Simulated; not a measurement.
The relaxed structure here is a generated cell of AlN: the first start was made by a random draw of sites in a space group, and the end was not matched to a known phase here, so it may be hypothetical. Known forms of AlN include space group No. 186, 216.

A relaxed structure of AlN. Space group Pm-3m (No. 221), CsCl type. All values below come from PBEsol (plane waves to 420 eV, PAW, scalar-relativistic).

```xyz
2
Lattice="2.5941 0.0000 0.0000 0.0000 2.5941 0.0000 0.0000 0.0000 2.5941" Properties=species:S:1:pos:R:3 pbc="T T T"
Al     1.2971     1.2971     1.2971
N      0.0000     0.0000     0.0000
```

Volume per atom: 8.73 Å³
Band gap: zero (metallic)
Density of states at the Fermi level: about 0.26 states/eV/atom (0.05 eV Fermi–Dirac broadening, 18×18×18 k-mesh)
Shortest distances: Al–N 2.25 Å; Al–Al 2.59 Å; N–N 2.59 Å
k-mesh: 18×18×18

No spin polarisation in the result.

The run could not lower the symmetry of its start; a shaken copy of this end point relaxes with PBEsol to F-43m (No. 216), 1.64 eV/atom lower.
